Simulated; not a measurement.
One crystal and one scan (frozen-phonon scan) at two levels, PBE (plane waves to 420 eV, PAW, scalar-relativistic) and PBEsol (plane waves to 420 eV, PAW, scalar-relativistic), each from its own relaxed cell and on its own mesh. The cell shown is that of PBE.

Relaxed hypothetical C (space group Pm-3n):

```yaml
crystal:
  lattice:
    - [7.75351, 0.00000, 0.00000]
    - [3.87676, 3.87676, 0.00000]
    - [0.00000, 0.00000, 3.87676]
  atoms:
    - { symbol: C, position: [0.12500, 0.00000, 0.50000] }
    - { symbol: C, position: [0.62500, 0.00000, 0.50000] }
    - { symbol: C, position: [0.37500, 0.00000, 0.50000] }
    - { symbol: C, position: [0.87500, 0.00000, 0.50000] }
    - { symbol: C, position: [0.75000, 0.50000, 0.25000] }
    - { symbol: C, position: [0.25000, 0.50000, 0.25000] }
    - { symbol: C, position: [0.75000, 0.50000, 0.75000] }
    - { symbol: C, position: [0.25000, 0.50000, 0.75000] }
    - { symbol: C, position: [0.12500, 0.25000, 0.00000] }
    - { symbol: C, position: [0.62500, 0.25000, 0.00000] }
    - { symbol: C, position: [0.87500, 0.75000, 0.00000] }
    - { symbol: C, position: [0.37500, 0.75000, 0.00000] }
    - { symbol: C, position: [0.00000, 0.00000, 0.00000] }
    - { symbol: C, position: [0.50000, 0.00000, 0.00000] }
    - { symbol: C, position: [0.00000, 0.50000, 0.50000] }
    - { symbol: C, position: [0.50000, 0.50000, 0.50000] }
```

The atoms are displaced by Q × the pattern below (from a DFPT mode at M = (0.5, 0.5, 0.0), largest move 1; Q in Å), at fixed cell. The pattern is that of PBE; PBEsol follows its own mode at M, whose pattern differs slightly (C1 moves by 0.231 instead of 0.200). (q is in reciprocal vectors of the primitive cell; the cell shown is doubled to hold the pattern.)

```tsv
atom	x	y	z
C1	0.000	0.200	0.000
C2	0.000	-0.200	0.000
C3	0.000	-0.200	0.000
C4	0.000	0.200	0.000
C5	0.000	0.000	-1.000
C6	0.000	0.000	1.000
C7	0.000	0.000	1.000
C8	0.000	0.000	-1.000
C9	0.200	0.000	0.000
C10	-0.200	0.000	0.000
C11	0.200	0.000	0.000
C12	-0.200	0.000	0.000
C13	0.000	-0.286	0.000
C14	0.000	0.286	0.000
C15	-0.286	0.000	0.000
C16	0.286	0.000	0.000
```

C was placed on the given prototype; in this space group it isn't among the measured cells at hand, so it is a hypothetical phase, unless it forms under other conditions; the measured ambient cells at hand have space group No. 194 or 225 or 227. C was relaxed with its symmetry unable to fall. (PBE) Left out: 6 of 13 points, with atoms too close for the PAW data. (PBEsol) Left out: 6 of 13 points, with atoms too close for the PAW data. With partly filled bands, energies and forces of such displacements shift with the k mesh and the smearing. Both scans cover Q from -0.330 to 0.330 Å.

ΔE (meV/cell), each from the undisplaced structure of its own level:

```tsv
Q (Å)	PBE	PBEsol
-0.330	-3858	-3666
-0.220	-2749	withheld
-0.110	-821	-881
0.000	0	0
0.110	-821	-881
0.220	-2749	withheld
0.330	-3858	-3666
```

Question: Estimate the PBEsol value at -0.220 from the PBE value there and the ratio of the two levels at Q = -0.110 and 0.110.

Answer: At -0.110 and 0.110 the ratio PBEsol/PBE averages 1.073, which gives 1.073 × -2749 = -2950 meV/cell. The calculation gives -2864 meV/cell, +4.2 % against PBE.

(A displaced cell: forces are minus the slopes of the energy, force constants its curvatures, and phonons follow from these.)
